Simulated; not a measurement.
# Mg: stiffness from a series of strains

```
CELL_PARAMETERS angstrom
3.20927 0.00000 0.00000
-1.60464 2.77931 0.00000
0.00000 0.00000 5.21033
ATOMIC_POSITIONS crystal
Mg 0.33333 0.66667 0.25000
Mg 0.66667 0.33333 0.75000
```

Atoms are numbered in the order listed.

The cell is COD entry 9008506, as deposited and not checked against the literature; nothing was relaxed.

All numbers below come from DFT, LDA, all-electron LAPW, scalar-relativistic.

The runs use a Γ-centred 12×12×7 k mesh, Fermi–Dirac smearing of 0.05 eV, basis error target 1 meV/atom, no spin polarisation.

The strain is applied along the Cartesian axes of the cell as listed (the other components stay zero). Fractional coordinates are held (clamped ions).

σ is the change of stress from the unstrained cell, whose pressure is -2.49 GPa (positive in compression); in σ tension is positive, so slopes are stress–strain coefficients at that pressure. In a metal the k mesh adds noise.

Only quantities that a quadratic follows smoothly over the whole series are listed; rougher ones are left out.

```csv
εzz,σzz (GPa),σxx (GPa)
-0.0200,-1.31,-0.28
-0.0100,-0.62,-0.14
0.0000,0.00,0.00
0.0200,1.21,0.20
```

Fit the series and read off the stiffness at zero strain.

Least-squares fits y = p0 + p1 x + p2 x² to the rows give σzz (GPa): p1 = 62.8, p2 = -150; σxx (GPa): p1 = 12.1, p2 = -91. So C33 = 63 GPa and C13 = 12 GPa, for these axes.

One run, at εzz = 0.0100, is withheld. Predict its row.

The fits give 0.62, 0.11; the run gave 0.67, 0.09.

Run times: 5 timed runs behind this (inputs of 2 atoms) needed 3.8 to 5.2 s of wall time each (median 4 s), on one thread of Arm Neoverse V2 or Intel Xeon 6975P-C (Granite Rapids). Launch command: `dft run input.yaml --threads 1 --pin off --max-ram 3072MiB --backend cpu --events-out ev --progress --plain --runs-dir out`. The hosts were shared, and the program was a development build.
